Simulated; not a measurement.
Bi2Te3 in space group R-3m (No. 166; Bi on 6c, Te on 6c, Te on 3a) at seven volumes, PBE+D3(BJ) in a plane-wave PAW code, shape and atoms relaxed at each. One row is withheld.

| V (Å³/atom) | P (GPa) | gap on the k-mesh (eV) |
|---|---|---|
| 30.618 | 4.90 | 0.24 |
| 31.627 | 2.91 | 0.24 |
| 32.637 | 1.29 | 0.24 |
| 33.646 | 0.00 | 0.26 |
| 34.656 | ? | ? |
| 35.665 | -1.59 | 0.40 |
| 36.674 | -1.84 | 0.55 |

Problem. Fit the shown pressures and predict the withheld one.

Solution. P = (3/2)B₀(x^(7/2) − x^(5/2))[1 + (3/4)(B′ − 4)(x − 1)] with x = (V₀/V)^(2/3). Least squares on the six rows gives V₀ = 33.686 Å³/atom, B₀ = 34.1 GPa, B′ = 9.17. At V = 34.656, x = 0.9813 and P = -0.85 GPa. The run itself gave -0.97 GPa.

Problem. Do the same for the gap.

Solution. A parabola in y = ln(V/V₀) gives E_g = 0.27 + (1.7)y + (16)y² eV; at y = 0.0284 that is 0.33 eV. The run gave 0.31 eV.

The PBE+D3(BJ) relaxation kept the symmetry of its start. Scalar-relativistic: spin–orbit coupling is off unless named, which matters more the heavier the elements.

Potentials: the later of the program's two PAW sets.
